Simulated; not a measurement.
**Calculated with an electronic-structure code: RbSi4P3, settings compared**

The command:

```bash
dft run input.yaml --threads 1 --pin off --max-ram 2560MiB --backend cpu --events-out ev --progress --plain --runs-dir out
```

input.yaml:

```yaml
crystal:
  lattice:
    - [4.150152, 0.0, 0.0]
    - [0.0, 4.150152, 0.0]
    - [0.0, 0.0, 10.294356]
  atoms:
    - { symbol: Rb, position: [0.0, 0.0, 0.5] }
    - { symbol: Si, position: [0.0, 0.5, 0.15773] }
    - { symbol: Si, position: [0.5, 0.0, 0.15773] }
    - { symbol: Si, position: [0.0, 0.5, 0.84227] }
    - { symbol: Si, position: [0.5, 0.0, 0.84227] }
    - { symbol: P, position: [0.5, 0.5, 0.28642] }
    - { symbol: P, position: [0.5, 0.5, 0.71358] }
    - { symbol: P, position: [0.0, 0.0, 0.0] }
  symmetry: { tolerance: 0.0003 }
kpoints:
  mp_grid: { grid: [4, 4, 2], shift: [0, 0, 0] }
magnetization:
  spin_polarized: false
scf:
  occupations: { method: fermi_dirac, width: 0.0618 }
hamiltonian:
  pseudopotentials: { kind: paw }
  xc: pbe
basis:
  ecutwfc: 420
output:
  forces: true
  stress: true
  eigenvalues: true
  write_density: true
  write_potential: true
  elf: true
  volumetric_format: npy
relax:
  max_steps: 40
  cell: {}
```

Origin of the cell: a known structure type with other elements, at an estimated volume, so it need not be a known compound.

Output of this run (shortened):

```
SCF iter   1: F=—  HF=-8075.311296 eV  Δρ=4.00e-3  dr2=7.18e-2  defer=1
SCF iter   2: F=—  HF=-8075.297973 eV  Δρ=2.13e-3  dr2=1.64e-2  defer=2
SCF iter   3: F=—  HF=-8075.295061 eV  Δρ=8.74e-4  dr2=3.54e-3  defer=2
SCF iter   4: F=—  HF=-8075.294791 eV  Δρ=2.37e-4  dr2=2.76e-4  defer=2
SCF iter   5: F=—  HF=-8075.294890 eV  Δρ=7.00e-5  dr2=2.07e-5  defer=2
SCF iter   6: F=—  HF=-8075.294926 eV  Δρ=1.99e-5  dr2=1.40e-6  defer=2
SCF iter   7: F=—  HF=-8075.294927 eV  Δρ=6.66e-6  dr2=2.08e-7  defer=2
SCF iter   8: F=-8075.294927 eV  HF=-8075.294927 eV  Δρ=1.78e-6  dr2=1.42e-8
relax step   1: F+E_penalty+E_count = -8075.294927 eV  Δ(F+E_penalty+E_count) = +0.000e0 eV  max|allowed force component| = 3.926e-1 eV/Å  Δτ_max = 0.0000 Å  P = -1.883 GPa  Ω = 177.308 Å³  ( […]
relax step   2: F+E_penalty+E_count = -8075.400158 eV  Δ(F+E_penalty+E_count) = -1.052e-1 eV  max|allowed force component| = 9.456e-2 eV/Å  Δτ_max = 0.0687 Å  P = -0.957 GPa  Ω = 172.441 Å³ […]
relax step   3: F+E_penalty+E_count = -8075.425677 eV  Δ(F+E_penalty+E_count) = -2.552e-2 eV  max|allowed force component| = 9.786e-2 eV/Å  Δτ_max = 0.0168 Å  P = -0.106 GPa  Ω = 167.797 Å³ […]
relax step   4: F+E_penalty+E_count = -8075.513996 eV  Δ(F+E_penalty+E_count) = -8.832e-2 eV  max|allowed force component| = 1.798e-1 eV/Å  Δτ_max = 0.1002 Å  P = +2.741 GPa  Ω = 154.531 Å³ […]
relax step   5: F+E_penalty+E_count = -8075.507366 eV  Δ(F+E_penalty+E_count) = +6.630e-3 eV  max|allowed force component| = 2.377e-1 eV/Å  Δτ_max = 0.0671 Å  P = -0.291 GPa  Ω = 164.105 Å³ […]
relax step   6: F+E_penalty+E_count = -8075.556683 eV  Δ(F+E_penalty+E_count) = -4.269e-2 eV  max|allowed force component| = 8.494e-2 eV/Å  Δτ_max = 0.0088 Å  P = +1.255 GPa  Ω = 158.133 Å³ […]
relax step   7: F+E_penalty+E_count = -8075.573699 eV  Δ(F+E_penalty+E_count) = -1.702e-2 eV  max|allowed force component| = 1.008e-1 eV/Å  Δτ_max = 0.0658 Å  P = +0.213 GPa  Ω = 162.688 Å³ […]
relax step   8: F+E_penalty+E_count = -8075.581040 eV  Δ(F+E_penalty+E_count) = -7.341e-3 eV  max|allowed force component| = 1.086e-2 eV/Å  Δτ_max = 0.0146 Å  P = +0.009 GPa  Ω = 162.842 Å³ […]
relax step   9: F+E_penalty+E_count = -8075.581145 eV  Δ(F+E_penalty+E_count) = -1.056e-4 eV  max|allowed force component| = 4.743e-3 eV/Å  Δτ_max = 0.0009 Å  P = -0.003 GPa  Ω = 162.937 Å³ […]
relax step  10: F+E_penalty+E_count = -8075.581712 eV  Δ(F+E_penalty+E_count) = -5.662e-4 eV  max|allowed force component| = 4.825e-3 eV/Å  Δτ_max = 0.0000 Å  P = +0.003 GPa  Ω = 162.937 Å³  stress off target by 3.16e-2 GPa […]
SCF 10 converged in 6 iterations: F = -8075.581712 eV  dr2 = 4.97e-11
basis re-selected at this cell: Δ(F+E_penalty+E_count) = -5.662e-4 eV, ΔP = +0.007 GPa vs the last step (what re-selecting the basis moved, of the pressure what is left beyond the Pulay corre […]
SCF converged after 6 iterations
Free energy (F): -8075.581712 eV
Harris-Foulkes:  -8075.581712 eV  (|F-HF|=3.64e-11)
Internal energy: -8075.518160 eV  (E = F + TS)
E sigma→0 (E₀):  -8075.549936 eV
Entropy (-TS):   -0.063552 eV (-7.944 meV/atom)
Fermi energy:    8.191495 eV
--- Per-component energies (eV) ---
  E_band       = -3.164917
  E_kinetic    = 563.673231
  E_local      = -743.740836  (includes V_loc(G=0)·N_el)
  E_nonlocal   = 376.249615
  E_hartree    = 187.758650
  E_xc         = -536.878269
  E_vxc        = -507.674271  (∫ρ·V_xc dr)
  E_paw        = -6374.613862  (= ΣΔE_a)
  E_vpaw       = -67.189977  (= ΣTr[D̂ρ^β])
  E_aug_tail   = 0.000037  (compensation charges beyond the density's cutoff)
  E_ewald      = -1547.966726
  E_smearing   = -0.063552  (= −TS)
  Σ components = -8075.581712   (vs F -8075.581712, Δ=0.00e0)
--- Forces (eV/Å), atoms counted from 1 ---
  atom   1  Rb    -0.000000     0.000000     0.000000
  atom   2  Si     0.000000    -0.000000     0.001253
  atom   3  Si    -0.000000     0.000000     0.001253
  atom   4  Si    -0.000000     0.000000    -0.001253
  atom   5  Si     0.000000    -0.000000    -0.001253
  atom   6  P     -0.000000    -0.000000    -0.004825
  atom   7  P      0.000000     0.000000     0.004825
  atom   8  P      0.000000     0.000000     0.000000
  max |Σ_I F_I| component: 1.67e-16 eV/Å
--- Stress (GPa, compression-positive) ---
       -0.010568       0.000000       0.000000
        0.000000      -0.010568       0.000000
        0.000000       0.000000       0.031634
  P = ⅓ Tr σ = 0.0035 GPa (0.035 kbar)
--- Relaxed structure (9 steps of the walk, 8 accepted, 1 SCFs on fresh bases) ---
  F+E_penalty+E_count = -8075.581712 eV   max|allowed force component| = 4.825e-3 eV/Å   (the final SCF, on the basis selected at the relaxed cell)
  cell:  # Å, volume = 162.9371 Å³
    - [3.854824, 0.0, 0.0]
    - [0.0, 3.854824, 0.0]
    - [0.0, 0.0, 10.965059]
  atoms:
    - { symbol: Rb, position: [0.0, 0.0, 0.500000] }
    - { symbol: Si, position: [0.0, 0.500000, 0.166775] }
    - { symbol: Si, position: [0.500000, 0.0, 0.166775] }
    - { symbol: Si, position: [0.0, 0.500000, 0.833225] }
    - { symbol: Si, position: [0.500000, 0.0, 0.833225] }
    - { symbol: P, position: [0.500000, 0.500000, 0.297210] }
    - { symbol: P, position: [0.500000, 0.500000, 0.702790] }
    - { symbol: P, position: [0.0, 0.0, 2.514e-19] }
```

The same input was run again with these changes:

1. `basis.xc_grid` default → 3
2. `scf.convergence.dr2_threshold` default → 1.0e-08
3. `scf.occupations.width` 0.0618 → default; `scf.occupations.method` fermi_dirac → tetrahedron; `basis.xc_grid` default → 2
4. `basis.ecutwfc` 420 → "400 eV"; `scf.mixing.algorithm` default → msr1; `scf.mixing.beta` default → 0.1

```csv
run,end,SCF iterations,volume (Å³/atom),max force component (eV/Å),moment (μB),ΔE(σ→0) (meV/atom)
base,converged,69,20.37,0.005,–,0
1,converged,69,20.37,0.005,–,0.00
2,converged,78,20.37,0.005,–,0.00
3,relaxation steps ran out,315,–,–,–,–
4,converged,87,20.38,0.002,–,0.29
```

Energies are compared only where functional, datasets, charge and starting cell are the same.

Caveats of the base run: the k mesh is coarse if the cell is a metal; the relaxation held the start's symmetry, so the end may be a saddle point.

Run 4: the cutoff lies below the datasets' advice.

Time of the base run: 31 s on 1 thread of Intel(R) Xeon(R) 6975P-C (Granite Rapids) (shared host), peak memory 0.45 GiB, from the program's own first density.
